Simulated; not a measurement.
Given:

TaAlB:
```cif
data_Al2B2Ta2
_chemical_formula_sum 'Al2 B2 Ta2'
_space_group_name_H-M_alt 'P 1'
_space_group_IT_number 1
_cell_length_a 7.46092
_cell_length_b 7.46092
_cell_length_c 3.08464
_cell_angle_alpha 90.000
_cell_angle_beta 90.000
_cell_angle_gamma 154.405
loop_
_space_group_symop_operation_xyz
  'x, y, z'
loop_
_atom_site_label
_atom_site_type_symbol
_atom_site_fract_x
_atom_site_fract_y
_atom_site_fract_z
_atom_site_occupancy
Al1 Al 0.70062 0.29938 0.25000 1
Al2 Al 0.29938 0.70062 0.75000 1
B1 B 0.46883 0.53117 0.75000 1
B2 B 0.53117 0.46883 0.25000 1
Ta1 Ta 0.08864 0.91136 0.75000 1
Ta2 Ta 0.91136 0.08864 0.25000 1
```

This is the PBEsol-relaxed structure.

**Question.** All from PBEsol (plane waves, PAW), unless another level is named. Predict the electronic character.

**Answer.** metallic (no gap).

**Question.** And the density of states at the Fermi level?

**Answer.** 0.36 states/eV per atom (mean over ±0.08 eV).

**Question.** Give the formation energy from the elements (no fitted shifts).

**Answer.** -0.54 eV/atom.

Space group Cmcm. The start of the workflow was typed in or built on a structure type; neither database checked (COD, Materials Project) lists it. Its standing as an ambient phase is unchecked. The PBEsol relaxation kept the symmetry of its start; whether a distortion lowers the energy is not shown. No spin polarisation was allowed. The references are the lowest solids computed at this level, not always the standard phases. Scalar-relativistic: spin–orbit coupling is off unless named, which matters more the heavier the elements.

Potentials: the earlier of the program's two PAW sets. The files were generated under PBE; for other functionals the program regenerates the frozen cores, and for LDA and PBEsol the local potential too.
